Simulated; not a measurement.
MgSe (rock salt, space group No. 225) under volume change, DFT-HSE06 with PAW potentials, scaled uniformly.

```json
[
 {"V (Å³/atom)": "18.571", "E − E(relaxed) (meV/atom)": "?", "P (GPa)": "?"},
 {"V (Å³/atom)": "19.183", "E − E(relaxed) (meV/atom)": "?", "P (GPa)": "?"},
 {"V (Å³/atom)": "19.796", "E − E(relaxed) (meV/atom)": "4.0", "P (GPa)": "2.15"},
 {"V (Å³/atom)": "20.408", "E − E(relaxed) (meV/atom)": "0.0", "P (GPa)": "0.00"},
 {"V (Å³/atom)": "21.020", "E − E(relaxed) (meV/atom)": "3.6", "P (GPa)": "-1.85"},
 {"V (Å³/atom)": "21.632", "E − E(relaxed) (meV/atom)": "13.8", "P (GPa)": "-3.43"},
 {"V (Å³/atom)": "22.245", "E − E(relaxed) (meV/atom)": "29.5", "P (GPa)": "-4.79"}
]
```

Problem. What belongs in the gaps?

Solution. 
- 19.183, E − E(relaxed) (meV/atom): 16.8
- 19.183, P (GPa): 4.65
- 18.571, E − E(relaxed) (meV/atom): 40.0
- 18.571, P (GPa): 7.57

Problem. What does a third-order Birch–Murnaghan fit give for V₀, B₀ and B′?

Solution. V₀ = 20.41 Å³/atom, B₀ = 66.2 GPa, B′ = 4.1.

Space group Fm-3m (rock salt). Symmetry was held in the HSE06 relaxation. Spin–orbit coupling is left out wherever it is not named.

Potentials: the later of the program's two PAW sets.
